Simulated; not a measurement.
Input:

Input:
```yaml
crystal:
  lattice:
    - [0.0, 4.9870791897, 4.9870791897]
    - [4.9870791897, 0.0, 4.9870791897]
    - [4.9870791897, 4.9870791897, 0.0]
  atoms:
    - { symbol: Al, position: [0.125, 0.125, 0.625] }
    - { symbol: Al, position: [0.125, 0.625, 0.125] }
    - { symbol: Al, position: [0.125, 0.125, 0.125] }
    - { symbol: Al, position: [0.625, 0.125, 0.125] }
    - { symbol: Zn, position: [0.75, 0.75, 0.75] }
    - { symbol: Zn, position: [0.5, 0.5, 0.5] }
    - { symbol: S, position: [0.3477944355, 0.8840685215, 0.8840685215] }
    - { symbol: S, position: [0.3659314785, 0.3659314785, 0.9022055645] }
    - { symbol: S, position: [0.8840685215, 0.3477944355, 0.8840685215] }
    - { symbol: S, position: [0.3659314785, 0.3659314785, 0.3659314785] }
    - { symbol: S, position: [0.8840685215, 0.8840685215, 0.8840685215] }
    - { symbol: S, position: [0.3659314785, 0.9022055645, 0.3659314785] }
    - { symbol: S, position: [0.8840685215, 0.8840685215, 0.3477944355] }
    - { symbol: S, position: [0.9022055645, 0.3659314785, 0.3659314785] }
kpoints:
  mp_grid: { grid: [5, 5, 5] }
basis: { xc_grid: 2 }
hamiltonian:
  xc: pbesol
  pseudopotentials: { kind: paw }
scf:
  occupations: { method: gaussian, width: 0.01 }
relax:
  f_tol: 0.002
  max_steps: 60
  cell: { stress_tol: 0.015 }
output: { eigenvalues: true }
```

Output (shortened):

```
Pseudopotential: Al, paw, valence charge 3
Pseudopotential: Zn, paw, valence charge 12
Pseudopotential: S, paw, valence charge 6
Functional definition: PBEsol
Crystal: 14 atoms, lattice volume = 248.067 Å³
Basis set: ecut = 420 eV, 4909 PW (Γ), exchange–correlation on 96×96×96 points (8 copies of the dense FFT grid, shifted against one another)
Bands: 56, of which v1, the nominal top of the filled ones, is band 42 counted from 1 (41 counted from 0)
Symmetry: 48 space group operations
Space group: Fd-3m (ITA 227), of the structure as read, at distance tolerance 6.3e-5 Å
k-points: 10 of 125
SCF iter   1: F=—  HF=-15754.148625 eV  |F-HF|=—  |Δ(HF+E_count)|=         —  Δρ=4.84e-3  dr2=7.22e-2  ethr=1.77e-3  ⟨swp⟩=10.6  Hψ=3068  notcnv=0  defer=5
preconditioner: auto → Resta (q_TF=auto, 2.278 Å⁻¹)
SCF iter   2: F=—  HF=-15754.129916 eV  |F-HF|=—  |Δ(HF+E_count)|=   1.87e-2  Δρ=2.04e-3  dr2=1.51e-2  ethr=8.60e-5  ⟨swp⟩=3.0  Hψ=1129  notcnv=0  defer=66
SCF iter   3: F=—  HF=-15754.128062 eV  |F-HF|=—  |Δ(HF+E_count)|=   1.85e-3  Δρ=1.35e-3  dr2=2.84e-3  ethr=1.80e-5  ⟨swp⟩=3.0  Hψ=984  notcnv=0  defer=72
SCF iter   4: F=—  HF=-15754.126799 eV  |F-HF|=—  |Δ(HF+E_count)|=   1.26e-3  Δρ=3.54e-4  dr2=3.14e-4  ethr=3.38e-6  ⟨swp⟩=2.0  Hψ=892  notcnv=0  defer=72
SCF iter   5: F=—  HF=-15754.126861 eV  |F-HF|=—  |Δ(HF+E_count)|=   6.17e-5  Δρ=8.18e-5  dr2=2.24e-5  ethr=3.74e-7  ⟨swp⟩=2.9  Hψ=918  notcnv=0  defer=72
SCF iter   6: F=—  HF=-15754.126904 eV  |F-HF|=—  |Δ(HF+E_count)|=   4.26e-5  Δρ=2.78e-5  dr2=2.54e-6  ethr=2.67e-8  ⟨swp⟩=2.0  Hψ=785  notcnv=0  defer=72
SCF iter   7: F=—  HF=-15754.126907 eV  |F-HF|=—  |Δ(HF+E_count)|=   2.84e-6  Δρ=7.30e-6  dr2=1.82e-7  ethr=3.03e-9  ⟨swp⟩=2.0  Hψ=754  notcnv=0  defer=72
SCF iter   8: F=-15754.126907 eV  HF=-15754.126907 eV  |F-HF|=7.43e-9  |Δ(HF+E_count)|=   1.51e-7  Δρ=1.90e-6  dr2=9.68e-9  ethr=1.19e-10  ⟨swp⟩=11.2  Hψ=2681  notcnv=0
SCF 1 converged in 8 iterations: F = -15754.126907 eV  dr2 = 9.68e-9
relax step   1: F+E_penalty+E_count = -15754.12690667 eV  Δ(F+E_penalty+E_count) = +0.000e0 eV  max|allowed force component| = 7.393e-4 eV/Å  Δτ_max = 0.0000 Å  P = -0.002 GPa  Ω = 248.067 Å³  (8 SCF iters, dr2 threshold 1.00e-7 eV, accepted)
Crystal: 14 atoms, lattice volume = 248.067 Å³
iter 1 solved again at ethr=2.65e-7 eV; its pass at ethr=3.10e-3 eV (dr2=2.23e-4 eV) is discarded
SCF iter   1: F=—  HF=-15754.126882 eV  |F-HF|=—  |Δ(HF+E_count)|=         —  Δρ=2.27e-6  dr2=1.32e-8  ethr=2.65e-7  ⟨swp⟩=4.9  Hψ=4655  notcnv=0
preconditioner: auto → Resta (q_TF=auto, 2.278 Å⁻¹)
SCF iter   2: F=—  HF=-15754.126907 eV  |F-HF|=—  |Δ(HF+E_count)|=   2.44e-5  Δρ=1.11e-6  dr2=3.97e-9  ethr=1.57e-11  ⟨swp⟩=3.0  Hψ=1311  notcnv=0
SCF iter   3: F=—  HF=-15754.126907 eV  |F-HF|=—  |Δ(HF+E_count)|=   2.67e-9  Δρ=7.73e-7  dr2=1.85e-9  ethr=4.73e-12  ⟨swp⟩=2.0  Hψ=816  notcnv=0
SCF iter   4: F=—  HF=-15754.126907 eV  |F-HF|=—  |Δ(HF+E_count)|=   2.46e-9  Δρ=3.13e-7  dr2=2.10e-10  ethr=2.20e-12  ⟨swp⟩=2.0  Hψ=853  notcnv=0
SCF iter   5: F=—  HF=-15754.126907 eV  |F-HF|=—  |Δ(HF+E_count)|=  1.71e-10  Δρ=1.28e-7  dr2=2.95e-11  ethr=1.00e-12  ⟨swp⟩=2.1  Hψ=803  notcnv=0
SCF iter   6: F=-15754.126907 eV  HF=-15754.126907 eV  |F-HF|=3.64e-12  |Δ(HF+E_count)|=  1.09e-11  Δρ=4.22e-8  dr2=2.54e-12  ethr=1.00e-12  ⟨swp⟩=7.2  Hψ=2425  notcnv=0
SCF 2 converged in 6 iterations: F = -15754.126907 eV  dr2 = 2.54e-12
relax step   2: F+E_penalty+E_count = -15754.12690667 eV  Δ(F+E_penalty+E_count) = -3.294e-9 eV  max|allowed force component| = 7.458e-4 eV/Å  Δτ_max = 0.0000 Å  P = -0.002 GPa  Ω = 248.067 Å³  stress off target by 1.77e-3 GPa  SCF on the basis re-selected at …
basis re-selected at this cell: Δ(F+E_penalty+E_count) = -3.294e-9 eV, ΔP = +0.000 GPa vs the last step
the relaxation is at rest under the 48 symmetry operations that the run kept from its start: a minimum is not shown …
SCF converged after 6 iterations
Free energy (F): -15754.126907 eV
Harris-Foulkes:  -15754.126907 eV  (|F-HF|=3.64e-12)
Internal energy: -15754.126907 eV  (E = F + TS)
E sigma→0 (E₀):  -15754.126907 eV
Fermi energy:    7.404706 eV
--- Per-component energies (eV) ---
  E_band       = 76.315319
  E_kinetic    = 1227.102180
  E_local      = -5060.761893  (includes V_loc(G=0)·N_el)
  E_nonlocal   = 1495.706615
  E_hartree    = 2095.864518
  E_xc         = -1206.203253
  E_vxc        = -931.944728  (∫ρ·V_xc dr)
  E_paw        = -10073.404749  (= ΣΔE_a)
  E_vpaw       = -845.515285  (= ΣTr[D̂ρ^β])
  E_aug_tail   = -0.000719  (compensation charges beyond the density's cutoff)
  E_ewald      = -4234.596466
  E_core_change = 2.166860  (= ΣΔE_core)
  E_smearing   =  0.000000  (= −TS)
  E_closure    =  0.000000  (closes the sum)
  Σ components = -15754.126907   (vs F -15754.126907, Δ=0.00e0)
  [band-id]    e_kinetic+e_local+e_nonlocal+2·e_hartree+e_vxc+e_vpaw+e_augmentation_tail = 76.315206   (vs E_band 76.315319, Δ=-1.14e-4)
--- Forces (eV/Å), atoms counted from 1 ---
  atom   1  Al     0.00000000     0.00000000     0.00000000
  atom   2  Al     0.00000000     0.00000000     0.00000000
  atom   3  Al     0.00000000     0.00000000     0.00000000
  atom   4  Al     0.00000000     0.00000000     0.00000000
  atom   5  Zn     0.00000000     0.00000000     0.00000000
  atom   6  Zn     0.00000000     0.00000000     0.00000000
  atom   7  S      0.00074577    -0.00074577    -0.00074577
  atom   8  S      0.00074577     0.00074577    -0.00074577
  atom   9  S     -0.00074577     0.00074577    -0.00074577
  atom  10  S     -0.00074577    -0.00074577    -0.00074577
  atom  11  S      0.00074577     0.00074577     0.00074577
  atom  12  S      0.00074577    -0.00074577     0.00074577
  atom  13  S     -0.00074577    -0.00074577     0.00074577
  atom  14  S     -0.00074577     0.00074577     0.00074577
  max |Σ_I F_I| component: 3.13e-17 eV/Å
--- Stress (GPa, compression-positive) ---
       -0.001768       0.000000       0.000000
        0.000000      -0.001768       0.000000
        0.000000       0.000000      -0.001768
  P = ⅓ Tr σ = -0.0018 GPa (-0.018 kbar)
--- Band table (eV; the first three rows and the last of 10) ---
  k-point 0: bands = ["-7.6940", "-6.1412", "-5.7280", "-5.7280", "-5.7280", "-5.2930", "-5.2930", "-5.2930", "-0.4384", "0.0171", "0.0171", "0.0171", "0.0400", "0.0400", "0.1178", "0.1178", "0.1178", "0.1756", "0.2355", "0.2355", "0.2599", "0.2599", …
  k-point 1: bands = ["-7.5866", "-6.2533", "-5.8437", "-5.6978", "-5.6978", "-5.3433", "-5.3433", "-5.3030", "-0.3458", "-0.1075", "-0.0652", "-0.0652", "0.0557", "0.0830", "0.0830", "0.1364", "0.1364", "0.2305", "0.2305", "0.4546", "0.4546", "0.5459", …
  k-point 2: bands = ["-7.3149", "-6.6266", "-5.8856", "-5.6165", "-5.6165", "-5.4564", "-5.4564", "-5.3567", "-0.2773", "-0.1928", "-0.0994", "-0.0994", "0.0641", "0.0641", "0.1812", "0.1812", "0.2190", "0.2190", "0.4275", "0.8578", "0.8578", "0.9091", …
  k-point 9: bands = ["-7.0725", "-6.6913", "-6.1357", "-5.9474", "-5.5103", "-5.4807", "-5.3570", "-5.2844", "-0.2677", "-0.2369", "-0.0596", "0.0051", "0.0196", "0.0962", "0.1630", "0.1724", "0.1975", "0.2011", "0.6509", "0.8879", "1.5592", "1.6892", …
--- Relaxed structure (1 steps of the walk, 1 accepted, 1 SCFs on fresh bases) ---
  F+E_penalty+E_count = -15754.12690667 eV   max|allowed force component| = 7.458e-4 eV/Å   (the final SCF, on the basis selected at the relaxed cell)
  cell:  # Å, volume = 248.0669 Å³
    - [0.0, 4.9870791897, 4.9870791897]
    - [4.9870791897, 0.0, 4.9870791897]
    - [4.9870791897, 4.9870791897, 0.0]
  atoms:
    - { symbol: Al, position: [0.125, 0.125, 0.6250000000000001] }
    - { symbol: Al, position: [0.125, 0.6250000000000001, 0.12499999999999994] }
    - { symbol: Al, position: [0.125, 0.125, 0.125] }
    - { symbol: Al, position: [0.6250000000000001, 0.125, 0.12499999999999994] }
    - { symbol: Zn, position: [0.75, 0.75, 0.75] }
    - { symbol: Zn, position: [0.5, 0.5, 0.5] }
    - { symbol: S, position: [0.3477944355000001, 0.8840685215, 0.8840685214999999] }
    - { symbol: S, position: [0.3659314785, 0.3659314785, 0.9022055645] }
    - { symbol: S, position: [0.8840685215, 0.3477944355000001, 0.8840685214999999] }
    - { symbol: S, position: [0.3659314785, 0.3659314785, 0.3659314785] }
    - { symbol: S, position: [0.8840685215, 0.8840685215, 0.8840685215] }
    - { symbol: S, position: [0.3659314785, 0.9022055645, 0.36593147849999996] }
    - { symbol: S, position: [0.8840685215, 0.8840685215, 0.3477944355000001] }
    - { symbol: S, position: [0.9022055645, 0.3659314785, 0.36593147849999996] }
```

Cost: around 15 core-seconds (rough) on shared cores.

The first step of the workflow began from a Materials Project structure, measured or hypothetical; the Crystallography Open Database files this formula in space group No. 227, but the cells were not matched. Its standing as an ambient phase is unchecked. The cell was relaxed with PBEsol under the symmetry of its start; its stability against distortions is not shown here.

Potentials: the later of the program's two PAW sets.

The program is a plane-wave DFT code.
